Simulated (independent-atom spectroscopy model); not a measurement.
## Be₂Ag: X-ray fluorescence

Material: Be₂Ag, density 6.73 g/cm³ (from a cell in the Crystallography Open Database). Calculated with the Sherman equation for a thick sample under monochromatic light: primary fluorescence only, ideal detector. Only a fixed set of main lines is modelled (Kα, Kβ; from Sc Lℓ, Lη, Lα, Lβ1-4,6,15, Lγ1-3; from Gd Mα and Mβ, which are rough), and Siegbahn partners within 80 eV are merged at their weighted mean. Lines under 1 keV or 0.3 % are left out.

Conditions: 8.048 keV photons, incidence 30°, take-off 60° from the surface.

```
energy (keV)  assignment  relative intensity  depth (μm)
       2.634       Ag Lℓ                 3.1         1.4
       2.806       Ag Lη                 1.2         1.5
       2.984    Ag Lα1,2               100.0         1.7
       3.151      Ag Lβ1                46.3         1.8
       3.223    Ag Lβ3,4                14.1         1.9
       3.256      Ag Lβ6                0.80         1.9
       3.348   Ag Lβ2,15                10.7         2.0
       3.520      Ag Lγ1                 2.4         1.0
       3.747    Ag Lγ2,3                 1.2        0.88
```

The depth is the 1/e sampling depth of each line in this geometry.

No peak is listed for Be: its lines are not excited, lie outside the range or fall under the cut.
